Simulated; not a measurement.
NbAs (NbAs type, space group I4_1md)

```yaml
crystal:
  lattice:
    - [-1.73679, 1.73679, 5.87436]
    - [1.73679, -1.73679, 5.87436]
    - [1.73679, 1.73679, -5.87436]
  atoms:
    - { symbol: Nb, position: [0.99889, 0.99889, 0.00000] }
    - { symbol: Nb, position: [0.74889, 0.24889, 0.50000] }
    - { symbol: As, position: [0.41711, 0.41711, 0.00000] }
    - { symbol: As, position: [0.16711, 0.66711, 0.50000] }
```

The atoms are displaced by Q × the pattern below (from a DFPT mode at Γ, largest move 1; Q in Å), at fixed cell. It is one choice among 2 degenerate patterns.

```csv
atom,x,y,z
Nb1,0.000,-0.841,0.000
Nb2,0.000,0.972,0.000
As3,0.000,0.837,0.000
As4,0.000,-1.000,0.000
```

The numbers are results of PBE (plane waves to 420 eV, PAW, scalar-relativistic), not measurements. k mesh 19×19×19 (Γ-centred), Fermi-Dirac smearing 0.05 eV. With partly filled bands, energies and forces of such displacements shift with the k mesh and the smearing. At this level the bands of NbAs touch or barely overlap. NbAs is run without spin polarisation. NbAs was relaxed with its symmetry unable to fall. Relaxed NbAs has the space group of a phase filed in the COD or a table of measured cells, and wasn't matched to it further.

At one point of the scan the forces (eV/Å) are:

```csv
atom,Fx,Fy,Fz
Nb1,0.000,-0.865,0.069
Nb2,0.000,0.985,0.052
As3,0.000,0.695,-0.058
As4,0.000,-0.815,-0.063
```

**Question.** Which point is it?
A) Q = -0.017 Å
B) Q = -0.033 Å
C) Q = -0.050 Å
D) Q = -0.083 Å

**Answer.** C, Q = -0.050 Å

(For displaced atoms, the force is minus the slope of the energy, and its curvature is a force constant, which sets phonon frequencies.)
